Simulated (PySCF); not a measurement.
A molecule has these computed properties:

| Quantity | Value |
|---|---|
| orbital gap (PBE/def2-TZVP, PySCF; gas phase, geometry PBE0-D3(BJ)/def2-SVP) | 3.11 eV |
| dipole moment (PBE0/def2-TZVP, PySCF; gas phase, geometry PBE0-D3(BJ)/def2-SVP) | 1.36 D |
| highest occupied level (PBE0/def2-TZVP, PySCF; gas phase, geometry PBE0-D3(BJ)/def2-SVP) | -7.10 eV |
| dipole moment (PBE/def2-TZVP, PySCF; gas phase, geometry PBE0-D3(BJ)/def2-SVP) | 1.33 D |
| highest occupied level (PBE/def2-TZVP, PySCF; gas phase, geometry PBE0-D3(BJ)/def2-SVP) | -5.88 eV |
| mean static polarisability (PBE/def2-TZVP, PySCF; gas phase, geometry PBE0-D3(BJ)/def2-SVP) | 71.7 bohr³ |
| mean static polarisability (PBE0/def2-TZVP, PySCF; gas phase, geometry PBE0-D3(BJ)/def2-SVP) | 69.1 bohr³ |
| orbital gap (PBE0/def2-TZVP, PySCF; gas phase, geometry PBE0-D3(BJ)/def2-SVP) | 5.27 eV |

Question: To which candidate do these values belong?
(A) C4H8OS (SMILES CCSC(C)=O)
(B) C5H4O2 (SMILES C=C=C1OCC1=O)
(C) C3H6BClO (SMILES C=CB(Cl)OC)
(D) CH2BF3O (SMILES OBC(F)(F)F)

Answer: B, C5H4O2 (SMILES C=C=C1OCC1=O). The others differ: C4H8OS (SMILES CCSC(C)=O) has orbital gap 4.45 eV (PBE/def2-TZVP, PySCF; gas phase, geometry B3LYP-D3(BJ)/def2-SVP) and orbital gap 6.75 eV (PBE0/def2-TZVP, PySCF; gas phase, geometry B3LYP-D3(BJ)/def2-SVP); CH2BF3O (SMILES OBC(F)(F)F) has orbital gap 5.72 eV (PBE/def2-TZVP, PySCF; gas phase, geometry B3LYP-D3(BJ)/def2-SVP) and highest occupied level -7.92 eV (PBE/def2-TZVP, PySCF; gas phase, geometry B3LYP-D3(BJ)/def2-SVP); C3H6BClO (SMILES C=CB(Cl)OC) has orbital gap 4.79 eV (PBE/def2-TZVP, PySCF; gas phase, geometry ωB97X-D3(BJ)/def2-SVP) and highest occupied level -6.97 eV (PBE/def2-TZVP, PySCF; gas phase, geometry ωB97X-D3(BJ)/def2-SVP).
